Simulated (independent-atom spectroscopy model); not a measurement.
**Angle-resolved photoemission from 2.6 nm Si on SrTiO₃**

Calculated: angle-resolved photoelectron peak ratio of a uniform film on a substrate, with effective attenuation lengths from TPP-2M inelastic mean free paths (nominal band gaps) corrected for elastic scattering by the single-scattering albedo, Dirac-Hartree-Slater cross sections, magic-angle geometry in the dipole approximation. Angles are from the surface normal. Film Si (2.16 g/cm³) on SrTiO₃ (5.12 g/cm³), photon energy 1486.7 eV, peaks Si 2s (film) and O 1s (substrate).

Attenuation lengths: 2.81 nm for the film peak in the film, 2.11 nm for the substrate peak in the film and 1.58 nm in the substrate.

The ratio is R = R∞·[1 − exp(−d/(L_f cos θ))]/exp(−d/(L_s cos θ)), with L_f and L_s the first two lengths and R∞ = 0.5356 the ratio of the bulk signals, which holds the third.

```tsv
emission angle (°)	film/substrate ratio
0	1.11
10	1.14
20	1.24
30	1.46
40	1.88
45	2.23
50	2.78
55	3.67
```
